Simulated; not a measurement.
CsCl (CsCl type, Pm-3m) at seven volumes, r²SCAN in a plane-wave PAW code, scaled uniformly. One row is withheld.

| V (Å³/atom) | P (GPa) | gap on the k-mesh (eV) |
|---|---|---|
| 32.295 | 2.20 | 5.81 |
| 33.360 | 1.33 | 5.85 |
| 34.425 | 0.60 | 5.88 |
| 35.489 | 0.00 | 5.91 |
| 36.554 | ? | ? |
| 37.619 | -0.92 | 5.73 |
| 38.684 | -1.26 | 5.60 |

Task: Fit the shown pressures and predict the withheld one.

Result: P = (3/2)B₀(x^(7/2) − x^(5/2))[1 + (3/4)(B′ − 4)(x − 1)] with x = (V₀/V)^(2/3). Least squares on the six rows gives V₀ = 35.488 Å³/atom, B₀ = 18.3 GPa, B′ = 5.18. At V = 36.554, x = 0.9805 and P = -0.50 GPa. The run itself gave -0.50 GPa.

Task: Do the same for the gap.

Result: A parabola in y = ln(V/V₀) gives E_g = 5.88 + (-1.2)y + (-23)y² eV; at y = 0.0296 that is 5.82 eV. The run gave 5.86 eV. A parabola is only a rough guide here: the gap rises slowly up to V₀ and then falls steeply, which points to a change of the state at a band edge, and a smooth curve rounds off such a kink. The gaps are read on a 7×7×7 mesh, which has no points on the zone boundary, so a band edge there would be missed and the true gap could be smaller.

Symmetry was held in the r²SCAN relaxation. Scalar-relativistic: spin–orbit coupling is off unless named, which matters more the heavier the elements.

Potentials: the later of the program's two PAW sets.
